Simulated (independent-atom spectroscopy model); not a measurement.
Model calculation of the specular X-ray reflectivity by Parratt recursion with Névot-Croce roughness and Henke factors; no beam divergence or background; θ is the grazing angle of incidence, not 2θ. Photon energy 8047.8 eV (λ = 1.5406 Å).

Q: A film of La lies on SiO₂ (density 2.2 g/cm³, roughness 0.78 nm). What thickness, density and surface roughness give this curve?

| θ (°) | log₁₀ R |
| --- | --- |
| 0.07 | -0.04 |
| 0.09 | -0.05 |
| 0.11 | -0.06 |
| 0.13 | -0.07 |
| 0.15 | -0.09 |
| 0.17 | -0.10 |
| 0.19 | -0.12 |
| 0.21 | -0.14 |
| 0.23 | -0.17 |
| 0.25 | -0.21 |
| 0.27 | -0.27 |
| 0.29 | -0.37 |
| 0.31 | -0.55 |
| 0.33 | -0.77 |
| 0.35 | -0.97 |
| 0.37 | -1.13 |
| 0.39 | -1.32 |
| 0.41 | -1.38 |
| 0.43 | -1.58 |
| 0.45 | -1.68 |
| 0.47 | -1.69 |
| 0.49 | -1.91 |
| 0.51 | -1.98 |
| 0.53 | -1.94 |
| 0.55 | -2.14 |
| 0.57 | -2.29 |
| 0.59 | -2.17 |
| 0.61 | -2.28 |
| 0.63 | -2.54 |
| 0.65 | -2.45 |
| 0.67 | -2.41 |
| 0.69 | -2.66 |
| 0.71 | -2.76 |
| 0.73 | -2.60 |
| 0.75 | -2.70 |
| 0.77 | -2.98 |
| 0.79 | -2.89 |
| 0.81 | -2.79 |
| 0.83 | -2.99 |
| 0.85 | -3.20 |

A: The curve was made with thickness 56 nm, density 5.48 g/cm³ and roughness 0.44 nm. In a fit the fringe spacing fixes the thickness, the fringe contrast, and the critical angle where the film's is the higher one, the density, and the decay at high angle the roughness. Three successive clear minima on this grid, from 0.63° to 0.77°, give λ/(2Δsin θ) ≈ 63 nm without a refraction correction.
